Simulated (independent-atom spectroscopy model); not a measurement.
**X-ray reflectivity of LiNbO₃ / NiO / SnO₂ / GaAs**

Model calculation of the specular X-ray reflectivity by Parratt recursion with Névot-Croce roughness and Henke factors; no beam divergence or background; θ is the grazing angle of incidence, not 2θ. Photon energy 17479.3 eV; layers from the top.

```
 layer  density (g/cm³)  thickness (nm)  roughness of its top (nm)
LiNbO₃             4.64            20.1                       0.92
   NiO             5.84            44.1                        0.7
  SnO₂             6.75            33.9                       0.81
  GaAs             5.32       substrate                        0.7
```

```csv
θ (°),log₁₀ R
0.06,0.00
0.07,-0.01
0.08,-0.01
0.09,-0.01
0.1,-0.01
0.11,-0.01
0.12,-0.02
0.13,-0.03
0.14,-0.06
0.15,-0.37
0.16,-0.40
0.17,-0.73
0.18,-0.98
0.19,-1.75
0.2,-2.80
0.21,-2.88
0.22,-1.80
0.23,-1.86
0.24,-1.89
0.25,-1.82
0.26,-2.38
0.27,-2.28
0.28,-3.15
0.29,-3.46
0.3,-2.75
0.31,-3.04
0.32,-2.48
0.33,-2.83
0.34,-2.64
0.35,-3.07
0.36,-3.04
0.37,-3.88
0.38,-3.84
0.39,-3.63
0.4,-3.76
0.41,-3.22
0.42,-3.52
0.43,-3.27
0.44,-3.59
0.45,-3.65
0.46,-4.26
0.47,-4.22
0.48,-6.86
0.49,-4.07
0.5,-4.45
0.51,-3.85
0.52,-4.25
0.53,-3.87
0.54,-4.49
0.55,-4.29
```

The reflectivity stays below one half from 0.15° on. Away from its ends the grid shows 15 minima deeper than 0.02 in log₁₀ R, and log₁₀ R is -4.3 at 0.55°. Above the critical angle this step would barely resolve the fastest fringes.
